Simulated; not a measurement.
HfO$_{2}$ (fluorite), relaxed and computed with several functionals (plane waves, PAW). Much of their spread follows the volume that each gives.

| functional | V (Å³/atom) | B₀ by P(V) fit (GPa) |
|---|---|---|
| HSE06 | 10.77 | 271 |
| r²SCAN | 10.79 | 271 |
| LDA | 10.43 | ? |
| PBE | 11.04 | 246 |

Q: Fit a straight line to ln B₀ against ln V and predict the withheld value.

A: Least squares on the 3 shown rows: ln B₀ = -4.04 × ln V + (15.208), with a scatter of 0.3 %. For LDA this gives 310. The run itself gave 282, a miss of 9.9 % of that, well beyond the scatter: the line misses something about this case.

Not the usual ambient phase: HfO2, fluorite. Unstable at this level: HfO2, fluorite with r²SCAN; HfO2, fluorite with LDA. All cells were relaxed under the symmetry of their starts (and spin orders); stability against distortions was not tested throughout. Named crystals with no word on spin ran without spin polarisation. Scalar-relativistic: spin–orbit coupling is off unless named, which matters more the heavier the elements.

Potentials: the earlier of the program's two PAW sets. The files were generated under PBE; for other functionals the program regenerates the frozen cores, and for LDA and PBEsol the local potential too.

The program is a plane-wave DFT code.
